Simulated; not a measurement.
A starting guess for YN:

```
CELL_PARAMETERS angstrom
      2.86418     0.00000     0.00000
      0.00000     2.86418     0.00000
      0.00000     0.00000     2.86418
ATOMIC_POSITIONS crystal
  Y  0.00000 0.00000 0.00000
  N  0.50000 0.50000 0.50000
```

Q: What pressure does r²SCAN in a plane-wave PAW code find here?

A: 25.1 GPa.

Q: Cell and atoms are relaxed under the start's symmetry. What changes?

A: The volume grows by 12.8 % and the energy changes by -106 meV/atom; space group Pm-3m. Structure at the end of this first relaxation, on a coarse k-mesh:
```
CELL_PARAMETERS angstrom
      2.98120     0.00000     0.00000
      0.00000     2.98120     0.00000
      0.00000     0.00000     2.98120
ATOMIC_POSITIONS crystal
  Y  0.00000 0.00000 0.00000
  N  0.50000 0.50000 0.50000
```

The cell is a constructed one: a structure type filled with these elements; neither database checked (COD, Materials Project) lists it. COD files the formula under space group No. 225, so this cell is another polymorph or a model. Whether it is the stable phase at ambient conditions was not checked. The cell was relaxed with r²SCAN under the symmetry of its start; its stability against distortions is not shown here. No spin polarisation was allowed.

Potentials: the later of the program's two PAW sets.
